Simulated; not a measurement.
A starting guess for CaZrN2:

```yaml
crystal:
  lattice:
    - [6.10978, 0.00000, 0.00000]
    - [0.00000, 7.21546, 0.00000]
    - [0.00000, 0.00000, 5.81852]
  atoms:
    - { symbol: Ca, position: [0.08300, 0.62500, 0.00000] }
    - { symbol: Ca, position: [0.91700, 0.37500, 0.50000] }
    - { symbol: Ca, position: [0.58300, 0.87500, 0.00000] }
    - { symbol: Ca, position: [0.41700, 0.12500, 0.50000] }
    - { symbol: Zr, position: [0.07800, 0.12500, 0.00000] }
    - { symbol: Zr, position: [0.92200, 0.87500, 0.50000] }
    - { symbol: Zr, position: [0.57800, 0.37500, 0.00000] }
    - { symbol: Zr, position: [0.42200, 0.62500, 0.50000] }
    - { symbol: N, position: [0.06800, 0.11200, 0.36500] }
    - { symbol: N, position: [0.93200, 0.88800, 0.86500] }
    - { symbol: N, position: [0.56800, 0.38800, 0.36500] }
    - { symbol: N, position: [0.43200, 0.61200, 0.86500] }
    - { symbol: N, position: [0.09500, 0.64000, 0.39500] }
    - { symbol: N, position: [0.90500, 0.36000, 0.89500] }
    - { symbol: N, position: [0.59500, 0.86000, 0.39500] }
    - { symbol: N, position: [0.40500, 0.14000, 0.89500] }
```

Q: What pressure and largest force component does PBE (plane waves, PAW) find here?

A: 5.2 GPa and 0.90 eV/Å.

Q: Cell and atoms are relaxed under the start's symmetry. What changes?

A: The volume grows by 0.4 % and the energy changes by -81 meV/atom; space group Pna2_1. Structure at the end of this first relaxation, on a coarse k-mesh:
```yaml
crystal:
  lattice:
    - [6.55731, 0.00000, 0.00000]
    - [0.00000, 7.94163, 0.00000]
    - [0.00000, 0.00000, 4.94612]
  atoms:
    - { symbol: Ca, position: [0.08065, 0.61996, 0.95251] }
    - { symbol: Ca, position: [0.91935, 0.38004, 0.45251] }
    - { symbol: Ca, position: [0.58065, 0.88004, 0.95251] }
    - { symbol: Ca, position: [0.41935, 0.11996, 0.45251] }
    - { symbol: Zr, position: [0.07157, 0.12728, 0.97292] }
    - { symbol: Zr, position: [0.92843, 0.87272, 0.47292] }
    - { symbol: Zr, position: [0.57157, 0.37272, 0.97292] }
    - { symbol: Zr, position: [0.42843, 0.62728, 0.47292] }
    - { symbol: N, position: [0.06311, 0.10654, 0.39818] }
    - { symbol: N, position: [0.93689, 0.89346, 0.89818] }
    - { symbol: N, position: [0.56311, 0.39346, 0.39818] }
    - { symbol: N, position: [0.43689, 0.60654, 0.89818] }
    - { symbol: N, position: [0.10634, 0.65121, 0.43638] }
    - { symbol: N, position: [0.89366, 0.34879, 0.93638] }
    - { symbol: N, position: [0.60634, 0.84879, 0.43638] }
    - { symbol: N, position: [0.39366, 0.15121, 0.93638] }
```

The start of the workflow was typed in or built on a structure type; neither database checked (COD, Materials Project) lists it. Its standing as an ambient phase is unchecked. Symmetry was held in the PBE relaxation; its stability against distortions is not shown here. No spin polarisation was allowed.

Potentials: the earlier of the program's two PAW sets.
